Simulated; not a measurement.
Cr$_{2}$OSeTe:
```
CELL_PARAMETERS angstrom
      3.92647     0.00000     0.00000
      0.00000     3.92647     0.00000
      0.00000     0.00000    33.00000
ATOMIC_POSITIONS crystal
  O  0.00000 0.00000 0.49120
  Cr 0.50000 0.00000 0.49592
  Cr 0.00000 0.50000 0.49592
  Te 0.50000 0.50000 0.55419
  Se 0.50000 0.50000 0.44581
```
The run is spin-polarised.
The layer is periodic in x and y and isolated along z.

Relaxed with PBE.

Problem. All from PBE in a plane-wave PAW code, unless another level is named. Give the magnetic order.

Solution. antiferromagnetic.

Space group P4mm (V2Se2O-type). The layer was typed in or built on a layer type; whether it exists free-standing was not checked. The cell was relaxed with PBE under the symmetry of its start, as lowered by the spin order; whether a distortion lowers the energy is not shown. Magnetic state: antiferromagnetic, chosen from 3 collinear starts compared on coarse meshes (ties went to the first, and starts can fall back to one state), not a proven ground state. No Hubbard U is applied. Spin–orbit coupling is left out wherever it is not named.

Potentials: the later of the program's two PAW sets.
